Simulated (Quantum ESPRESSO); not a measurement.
**How field gradients follow strain in KH3F4 (R-3c)**

```
KF4H3
1.0
    3.70161     2.13713     3.81593
   -3.70161     2.13713     3.81593
    0.00000    -4.27425     3.81593
K H F
2 6 8
Direct
  0.00000   0.00000   0.00000
  0.50000   0.50000   0.50000
  0.44031   0.25000   0.05970
  0.55970   0.75000   0.94031
  0.05970   0.44031   0.25000
  0.94031   0.55970   0.75000
  0.25000   0.05970   0.44031
  0.75000   0.94031   0.55970
  0.75000   0.07339   0.42661
  0.25000   0.92661   0.57339
  0.42661   0.75000   0.07339
  0.57339   0.25000   0.92661
  0.07339   0.42661   0.75000
  0.92661   0.57339   0.25000
  0.25000   0.25000   0.25000
  0.75000   0.75000   0.75000
```
The cell comes from the Materials Project (a computed structure). It is KH3F4 in R-3c; whether this form has been observed was not checked. Stability against distortions was not tested. Forces on the atoms reach 0.39 eV/Å at this level.

Isotropic strain: all lattice vectors are scaled together, so the volume changes by about three times as much; fractional positions kept.

Method: field gradients by the PAW reconstruction of the field gradient on a scalar-relativistic PBE ground state (a modified build of Quantum ESPRESSO, JTH datasets), 30 Ha, k-mesh 4×4×4 through Γ. Values are those of the named site's first atom. Cores are frozen. Against all-electron runs on small test molecules, this scheme's |Vzz| missed by +10 % on K, −3 to +1 % on H, −6 to +4 % (−29 % in KF) on F. The structure is static (0 K, no zero-point motion).

```json
[
 {"lattice scale factor": "0.98", "Vzz K (a.u.)": "0.142", "Vzz H (a.u.)": "0.316", "Vzz F1 (a.u.)": "1.828", "Vzz F2 (a.u.)": "-0.668"},
 {"lattice scale factor": "1", "Vzz K (a.u.)": "0.126", "Vzz H (a.u.)": "0.264", "Vzz F1 (a.u.)": "1.895", "Vzz F2 (a.u.)": "-0.696"},
 {"lattice scale factor": "1.02", "Vzz K (a.u.)": "0.112", "Vzz H (a.u.)": "0.219", "Vzz F1 (a.u.)": "1.960", "Vzz F2 (a.u.)": "-0.722"}
]
```
